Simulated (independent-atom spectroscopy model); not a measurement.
## Data sheet for KAg₃Se₂ from an independent-atom model

Density 6.01 g/cm³ (from a cell in the Crystallography Open Database); formula mass 521 g/mol; mass fractions K 7.5 %, Ag 62.2 %, Se 30.3 %.

**Photoelectron survey.** Simulated survey. Each area is atoms × Dirac-Hartree-Slater cross section × dipole angular factor (unpolarised light) × TPP-2M mean free path, with flat transmission and tabulated elemental binding energies, so there are no chemical shifts. The TPP-2M gap parameter is set to 0, which shortens the paths if the solid is an insulator. At this photon energy non-dipole terms are ignored and TPP-2M is extrapolated. Listed are full shells bound by more than 14 eV, with kinetic energy above 150 eV and area above 1 % of the strongest (a doublet is listed only if both partners pass the cuts on binding and kinetic energy, and then whole if its stronger partner passes 1 %); Auger lines and the 2s levels of N, O and F are left out, and shallow levels are bands in real solids.

Conditions: photon energy 5414.7 eV, 60° between source and analyser.

```
binding energy (eV)  assignment  relative intensity
               58.3    Ag 4p3/2                 4.9
               63.7    Ag 4p1/2                 2.8
               97.0       Ag 4s                 3.9
              160.7    Se 3p3/2                 4.5
              166.5    Se 3p1/2                 2.4
              229.6       Se 3s                 5.0
              368.3    Ag 3d5/2                 9.2
              374.0    Ag 3d3/2                 6.6
              378.6        K 2s                 2.6
              573.0    Ag 3p3/2                28.2
              603.8    Ag 3p1/2                15.5
              719.0       Ag 3s                18.0
             1433.9    Se 2p3/2                27.6
             1474.3    Se 2p1/2                14.9
             1652.0       Se 2s                23.8
             3351.0    Ag 2p3/2               100.0
             3524.0    Ag 2p1/2                51.8
             3608.4        K 1s                17.5
             3806.0       Ag 2s                36.5
```

**X-ray fluorescence.** Calculated with the Sherman equation for a thick sample under monochromatic light: primary fluorescence only, ideal detector. Only a fixed set of main lines is modelled (Kα, Kβ; from Sc Lℓ, Lη, Lα, Lβ1-4,6,15, Lγ1-3; from Gd Mα and Mβ, which are rough), and Siegbahn partners within 80 eV are merged at their weighted mean. Lines under 1 keV or 0.3 % are left out.

Conditions: 17.479 keV photons, incidence 90°, take-off 30° from the surface.

```
energy (keV)  assignment  relative intensity  depth (μm)
       2.984    Ag Lα1,2                0.50         1.2
      11.208    Se Kα1,2               100.0         9.5
      12.494    Se Kβ1,3                18.7          12
      12.652      Se Kβ2                 1.1          12
```

The depth is the 1/e sampling depth of each line in this geometry.

**Electron-excited X-ray lines.** Calculated thin-foil intensities (RBEB ionisation, xraylib yields and rates) for an ideal detector. Only a fixed set of main lines is modelled (Kα, Kβ; from Sc Lℓ, Lη, Lα, Lβ1-4,6,15, Lγ1-3; from Gd Mα and Mβ, which are rough), and Siegbahn partners within 80 eV are merged at their weighted mean. Lines under 0.5 % are left out.

Conditions: 200 keV beam, spectrum up to 20 keV.

Peaks as energy (keV) (assignment, relative intensity): 1.204 (Se Lℓ, 2.9), 1.245 (Se Lη, 1.1), 1.379 (Se Lα1,2, 65.9), 1.419 (Se Lβ1, 28.2), 1.490 (Se Lβ3,4, 3.9), 2.634 (Ag Lℓ, 3.7), 2.806 (Ag Lη, 1.1), 2.984 (Ag Lα1,2, 100.0), 3.151 (Ag Lβ1, 38.0), 3.223 (Ag Lβ3,4, 9.4), 3.256 (Ag Lβ6, 0.71), 3.313 (K Kα1,2, 32.3), 3.348 (Ag Lβ2,15, 9.1), 3.520 (Ag Lγ1, 3.6), 3.590 (K Kβ1,3, 3.7), 3.747 (Ag Lγ2,3, 1.7), 11.208 (Se Kα1,2, 49.8), 12.494 (Se Kβ1,3, 7.5).

**Electron mean free paths.** Calculated: TPP-2M for λ, Dirac partial waves of free atoms for elastic scattering, and the effective attenuation length L = λ(1 − 0.738 ω), ω being the single-scattering albedo. The TPP-2M gap parameter is set to 0, which shortens the paths if the solid is an insulator. Both formulas are extrapolated above 2 keV.

TPP-2M valence count per formula unit: 46; free-electron plasmon energy 21.0 eV.

| energy (eV) | inelastic λ (nm) | elastic (nm) | transport (nm) | albedo | attenuation length (nm) |
| --- | --- | --- | --- | --- | --- |
| 103 | 0.499 | 0.368 | 1.01 | 0.331 | 0.377 |
| 114 | 0.514 | 0.389 | 1.07 | 0.325 | 0.391 |
| 200 | 0.656 | 0.529 | 1.42 | 0.316 | 0.503 |
| 1000 | 1.92 | 1.18 | 5.66 | 0.253 | 1.56 |
| 1200 | 2.20 | 1.30 | 7.09 | 0.237 | 1.82 |
| 1400 | 2.48 | 1.41 | 8.58 | 0.224 | 2.07 |
| 2000 | 3.28 | 1.71 | 13.7 | 0.194 | 2.81 |
| 10000 | 12.4 | 4.58 | 144 | 0.079 | 11.7 |
